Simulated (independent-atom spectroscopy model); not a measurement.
**X-ray reflectivity of GaAs / SiO₂**

Calculated: specular X-ray reflectivity by Parratt recursion with Névot-Croce roughness and Henke factors; no beam divergence or background; θ is the grazing angle of incidence, not 2θ. Photon energy 6930.3 eV; layers from the top.

| layer | density (g/cm³) | thickness (nm) | roughness of its top (nm) |
| --- | --- | --- | --- |
| GaAs | 5.13 | 2.05 | 0.68 |
| SiO₂ | 2.2 | substrate | 0.68 |

(θ (°), log₁₀ R): (0.100, -0.01), (0.150, -0.02), (0.200, -0.03), (0.250, -0.12), (0.300, -0.89), (0.350, -1.22), (0.400, -1.46), (0.450, -1.65), (0.500, -1.80), (0.550, -1.95), (0.600, -2.07), (0.650, -2.19), (0.700, -2.31), (0.750, -2.42), (0.800, -2.52), (0.850, -2.63), (0.900, -2.73), (0.950, -2.83), (1.000, -2.93), (1.050, -3.04), (1.100, -3.14), (1.150, -3.24), (1.200, -3.35), (1.250, -3.45), (1.300, -3.56), (1.350, -3.67), (1.400, -3.78), (1.450, -3.90), (1.500, -4.01), (1.550, -4.13), (1.600, -4.25), (1.650, -4.38), (1.700, -4.51), (1.750, -4.64), (1.800, -4.78), (1.850, -4.92), (1.900, -5.06), (1.950, -5.21), (2.000, -5.36), (2.050, -5.52), (2.100, -5.69), (2.150, -5.86), (2.200, -6.03), (2.250, -6.21), (2.300, -6.40), (2.350, -6.58), (2.400, -6.75), (2.450, -6.91), (2.500, -7.06), (2.550, -7.17)

The reflectivity stays below one half from 0.3° on. Away from its ends the grid shows no minima deeper than 0.02 in log₁₀ R, and log₁₀ R is -7.2 at 2.55°.
